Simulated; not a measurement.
RuW (L1₀ or tetragonal B2, space group No. 123) at seven volumes, PBEsol in a plane-wave PAW code, shape and atoms relaxed at each. One row is withheld.

```
V (Å³/atom)  P (GPa)
-----------  -------
13.238         38.16
13.675         23.36
14.111             ?
14.548          0.00
14.984         -9.13
15.421        -16.88
15.857        -23.44
```

Question: Fit the shown pressures and predict the withheld one.

Answer: Third-order Birch–Murnaghan: P = (3/2)B₀(x^(7/2) − x^(5/2))[1 + (3/4)(B′ − 4)(x − 1)] with x = (V₀/V)^(2/3). Least squares on the six rows gives V₀ = 14.548 Å³/atom, B₀ = 328.8 GPa, B′ = 4.39. At V = 14.111, x = 1.0205 and P = 10.72 GPa. The run itself gave 10.75 GPa.

Space group P4/mmm (L1₀ or tetragonal B2). A made-up cell: these elements were put on the sites of a structure type; neither database checked (COD, Materials Project) lists it. Whether it is the stable phase at ambient conditions was not checked. The cell was relaxed with PBEsol under the symmetry of its start; its stability against distortions is not shown here. The run is not spin-polarised. Scalar-relativistic: spin–orbit coupling is off unless named, which matters more the heavier the elements.

Potentials: the earlier of the program's two PAW sets. The files were generated under PBE; for other functionals the program regenerates the frozen cores, and for LDA and PBEsol the local potential too.
